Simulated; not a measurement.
WS2:
```
CELL_PARAMETERS angstrom
      1.58670     0.91608     6.27180
     -1.58670     0.91608     6.27180
      0.00000    -1.83216     6.27180
ATOMIC_POSITIONS crystal
  W  0.99933 0.99933 0.99933
  S  0.58310 0.58310 0.58310
  S  0.74887 0.74887 0.74887
```

Relaxed with r²SCAN+D4. Special points in fractions of this cell's reciprocal vectors: Γ (0.000, 0.000, 0.000); T (0.500, 0.500, 0.500); H2 (0.819, 0.181, 0.500); H0 (0.500, -0.181, 0.181); L (0.500, 0.000, 0.000); S0 (0.340, -0.340, 0.000); S2 (0.660, 0.000, 0.340); F (0.500, 0.000, 0.500).

Question: List the band energies nearest the valence-band maximum at these points for plane-wave PAW r²SCAN+D4 with spin–orbit coupling.

Answer: In eV from the valence-band maximum; about four levels below and three above (degenerate sets whole), none deeper than 8.9 eV; points with the same levels are listed once.

```
k                     below                above
--  -----------------------  -------------------
Γ   -1.78 -1.78 -1.13 -1.13  2.28 2.28 2.35 2.35
T     -2.34 -2.34 0.00 0.00  2.32 2.32 2.36 2.36
H2  -3.21 -3.15 -0.94 -0.51       1.24 1.28 2.71
L   -2.10 -2.10 -1.69 -1.69  2.27 2.27 2.76 2.76
S0  -3.24 -3.19 -0.92 -0.48       1.22 1.25 2.72
F   -2.23 -2.23 -1.58 -1.58  2.24 2.24 2.87 2.87
```

Space group R3m. The workflow started from a Materials Project entry (that database holds measured and hypothetical structures alike); the Crystallography Open Database files this formula in space group No. 160, but the cells were not matched. It is not the phase usual at ambient conditions (space group No. 194). The cell was relaxed with r²SCAN+D4 under the symmetry of its start; its stability against distortions is not shown here. The run is not spin-polarised.

Potentials: the later of the program's two PAW sets.
